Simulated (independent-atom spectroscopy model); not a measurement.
Calculated for a thin film: kinematic factor at the mean atomic weight, Rutherford cross section in the laboratory frame with L'Ecuyer screening, area = atoms × cross section. Energy loss, isotope splitting and nuclear resonances are left out, resolution is ideal, and atoms about as light as the ion give no peak. Conditions: 1.5 MeV ⁴He ions, scattering angle 170°.

**Question.** Which composition gives this spectrum?

| energy (keV) | relative intensity |
| --- | --- |
| 1168 | 11.4 |
| 1229 | 100.0 |
| 1254 | 20.7 |
| 1331 | 82.1 |

In this model the signal per atom, relative to the largest, is 0.279 for the peak at 1168, 0.406 for the peak at 1229, 0.504 for the peak at 1254, 1.00 for the peak at 1331.

A. Cs₂YCuBr₆
B. Cs₂YCuBr₂
C. Cs₂Y₂Cu₃Br₇
D. Cs₂Y₂CuBr₆

**Answer.** A. Assignments: 1168 Cu, 1229 Br, 1254 Y, 1331 Cs. Intensity over signal per atom gives Cu 11.4/0.279 ≈ 41, Br 100.0/0.406 ≈ 250, Y 20.7/0.504 ≈ 41, Cs 82.1/1.00 ≈ 82, in the ratio 1 : 6 : 1 : 2.
